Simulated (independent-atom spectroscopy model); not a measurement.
## X-ray reflectivity of MoSe₂ / GaN

Calculated: specular X-ray reflectivity by Parratt recursion with Névot-Croce roughness and Henke factors; no beam divergence or background; θ is the grazing angle of incidence, not 2θ. Photon energy 6930.3 eV; layers from the top.

| layer | density (g/cm³) | thickness (nm) | roughness of its top (nm) |
| --- | --- | --- | --- |
| MoSe₂ | 6.29 | 15.2 | 0.54 |
| GaN | 6.15 | substrate | 0.29 |

(θ (°), log₁₀ R): (0.100, -0.01), (0.150, -0.02), (0.200, -0.03), (0.250, -0.04), (0.300, -0.06), (0.350, -0.10), (0.400, -0.47), (0.450, -0.93), (0.500, -1.27), (0.550, -1.57), (0.600, -1.80), (0.650, -1.96), (0.700, -2.10), (0.750, -2.27), (0.800, -2.44), (0.850, -2.60), (0.900, -2.72), (0.950, -2.81), (1.000, -2.90), (1.050, -3.02), (1.100, -3.16), (1.150, -3.29), (1.200, -3.39), (1.250, -3.46), (1.300, -3.52), (1.350, -3.61), (1.400, -3.73), (1.450, -3.85), (1.500, -3.96), (1.550, -4.03), (1.600, -4.08), (1.650, -4.14), (1.700, -4.23), (1.750, -4.35), (1.800, -4.47), (1.850, -4.56), (1.900, -4.60), (1.950, -4.65), (2.000, -4.72), (2.050, -4.82), (2.100, -4.95), (2.150, -5.07), (2.200, -5.13), (2.250, -5.16), (2.300, -5.20), (2.350, -5.28), (2.400, -5.41), (2.450, -5.56), (2.500, -5.66), (2.550, -5.70)

The reflectivity stays below one half from 0.4° on. Away from its ends the grid shows no minima deeper than 0.02 in log₁₀ R, and log₁₀ R is -5.7 at 2.55°.
